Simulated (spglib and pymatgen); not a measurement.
Space group P-6m2 (No. 187); a = 3.385 Å, b = 3.385 Å, c = 3.429 Å, α = 90.00°, β = 90.00°, γ = 120.00°

```
atom  site  symmetry       x       y       z
----  ----  --------  ------  ------  ------
Hf      1a      -6m2  0.0000  0.0000  0.0000
S       1f      -6m2  0.6667  0.3333  0.5000
```

Do the factor-group analysis of the Γ-point phonons.

Point group -6m2, 2 atoms in the primitive cell, 6 modes. Γ = 2E' + 2A2''. Acoustic: E' + A2''. IR active: E' + A2''. Raman active: E'. Silent: none. (Labels as in phonopy's character tables, standard setting.)

Which tensor components does the point group allow?


| Property | Result |
|---|---|
| Point group | -6m2 |
| Centre of inversion | no |
| Chiral (Sohncke) group | no |
| Spontaneous polarisation | forbidden |
| Dielectric tensor | 2 independent; non-zero ε11, ε22, ε33 |
| Piezoelectric tensor | 1 independent; non-zero d16, d21, d22 |
| Elastic tensor | 5 independent; non-zero C11, C12, C13, C22, C23, C33, C44, C55, C66 |

(Cartesian frame: a along x, b in the xy plane; Voigt indices.)

Structure: Materials Project mp-1206743, relaxed with DFT. By spglib and pymatgen, symprec 0.01 Å.
